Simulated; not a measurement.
Here is the system:

hypothetical Sb (diamond)

```xyz
4
Lattice="0.0000 6.8672 6.8672 3.4336 0.0000 3.4336 3.4336 3.4336 0.0000" Properties=species:S:1:pos:R:3 pbc="T T T"
Sb     5.1504     5.1504     5.1504
Sb     5.1504     8.5840     8.5840
Sb     3.4336     3.4336     3.4336
Sb     3.4336     6.8672     6.8672
```

A phonon eigenvector at L = (0.5, 0.0, 0.0) is frozen into this cell: atom i moves by Q times the vector below, so Q is the largest atomic displacement, in Å. The cell is held. It is one choice among 2 degenerate patterns. (q is in reciprocal vectors of the primitive cell; the cell shown is doubled to hold the pattern.)

```json
[
 {"atom": "Sb1", "x": "-0.285", "y": "0.520", "z": "-0.805"},
 {"atom": "Sb2", "x": "0.285", "y": "-0.520", "z": "0.805"},
 {"atom": "Sb3", "x": "-0.285", "y": "0.520", "z": "-0.805"},
 {"atom": "Sb4", "x": "0.285", "y": "-0.520", "z": "0.805"}
]
```

These are PBEsol (plane waves to 420 eV, PAW, scalar-relativistic) values and carry that method's errors. k mesh 6×12×12 (Γ-centred), Fermi-Dirac smearing 0.05 eV. Energies are smeared free energies. With partly filled bands, energies and forces of such displacements shift with the k mesh and the smearing. Sb was placed on the diamond prototype; in this space group it isn't among the measured cells at hand, so it is a hypothetical phase, unless it forms under other conditions; the measured ambient cells at hand have space group No. 166. Sb was relaxed with its symmetry unable to fall. Spin-orbit coupling is left out, though Sb is heavy. ΔE is measured from the undisplaced structure.

The scan covers Q from -0.660 to 0.660 Å in 13 points.

Problem. Which space group does the distorted structure have?

Solution. P-1 (No. 2), lowered from Fd-3m.

Problem. Is this a single well or a double well?

Solution. A double well: the undisplaced structure is a maximum between two minima.

Problem. By a smooth curve through the points, how far does the most displaced atom move to reach the deepest minimum?

Solution. 0.30 Å from zero.

Problem. By a smooth curve, how deep is the well, measured from the undisplaced structure?

Solution. 8.7 meV/cell, cell held fixed.

Problem. What is the energy change at Q = 0.660 Å?

Solution. 44.6 meV/cell.

(A displaced cell: forces are minus the slopes of the energy, force constants its curvatures, and phonons follow from these.)
